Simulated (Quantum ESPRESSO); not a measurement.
**Electric field gradients in Ba3SrO4**

```xyz
8
Lattice="5.5325 0.0000 0.0000 0.0000 5.5325 0.0000 0.0000 0.0000 5.5325" Properties=species:S:1:pos:R:3 pbc="T T T"
Ba     0.0000     0.0000     2.7662
Ba     2.7662     0.0000     0.0000
Ba     0.0000     2.7662     0.0000
Sr     2.7662     2.7662     2.7662
O      0.0000     0.0000     0.0000
O      2.7662     2.7662     0.0000
O      0.0000     2.7662     2.7662
O      2.7662     0.0000     2.7662
```
The geometry is a computed Materials Project entry, not a measured one. It is Ba3SrO4 in Pm-3m; whether this form has been observed was not checked. Stability against distortions was not tested.

Convention: |Vzz| is the largest principal value, η_Q = (Vxx − Vyy)/Vzz, |C_Q| = |eQVzz/h|. Cores are frozen. Against all-electron runs on small test molecules, this scheme's |Vzz| missed by −2 to +6 % on O. Ba had no test against all-electron runs. Spin–orbit coupling is left out, a limit on Ba. Static lattice: thermal averaging is not included.

Quadrupole moments taken as inputs (sizes, barn, from the tables of PySCF and pymatgen): ¹³⁷Ba 0.245, ⁸⁷Sr 0.305, ¹⁷O 0.0256.

What do the calculations give at each independent site (field gradients by the PAW reconstruction of the field gradient on a scalar-relativistic PBE ground state (a modified build of Quantum ESPRESSO, JTH datasets), 22.5 Ha, k-mesh 4×4×4 through Γ)?


```csv
site,site symmetry,Vzz (10²¹ V/m²),η_Q,∣C_Q∣ (MHz)
"Ba (atoms 1, 2, 3)",4/mmm,-0.28,0.00,1.67 (¹³⁷Ba)
Sr (atom 4),m-3m,0,–,0 (⁸⁷Sr)
O1 (atom 5),m-3m,0,–,0 (¹⁷O)
"O2 (atoms 6, 7, 8)",4/mmm,2.83,0.00,1.75 (¹⁷O)
```
